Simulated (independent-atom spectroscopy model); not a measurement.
Angle-resolved photoemission from 3 nm SiC on InP

Simulated: angle-resolved photoelectron peak ratio of a uniform film on a substrate, with effective attenuation lengths from TPP-2M inelastic mean free paths (nominal band gaps) corrected for elastic scattering by the single-scattering albedo, Dirac-Hartree-Slater cross sections, magic-angle geometry in the dipole approximation. Angles are from the surface normal. Film SiC (3.08 g/cm³) on InP (4.81 g/cm³), photon energy 1486.7 eV, peaks C 1s (film) and In 3d5/2 (substrate).

Attenuation lengths: 2.35 nm for the film peak in the film, 2.08 nm for the substrate peak in the film and 1.98 nm in the substrate.

The ratio is R = R∞·[1 − exp(−d/(L_f cos θ))]/exp(−d/(L_s cos θ)), with L_f and L_s the first two lengths and R∞ = 0.2090 the ratio of the bulk signals, which holds the third.

```
emission angle (°)  film/substrate ratio
                 0                 0.639
                10                 0.658
                20                 0.722
                30                 0.854
                40                  1.12
                45                  1.35
                50                  1.70
                55                  2.31
```
